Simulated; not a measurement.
In PBEsol (plane waves, PAW), Cs in the fcc (Cu type) structure (Fm-3m) relaxes to a = 7.570 Å. Cs has 12 nearest neighbours from 5.35 Å (cuboctahedral).

Electronic character: metallic (no gap).

The first step of the workflow began from a Materials Project structure, measured or hypothetical; the Crystallography Open Database files this formula in space group No. 225, but the cells were not matched. It is not the phase usual at ambient conditions (space group No. 229). The PBEsol relaxation kept the symmetry of its start; whether a distortion lowers the energy is not shown. Spin–orbit coupling is left out wherever it is not named.

Potentials: the later of the program's two PAW sets.
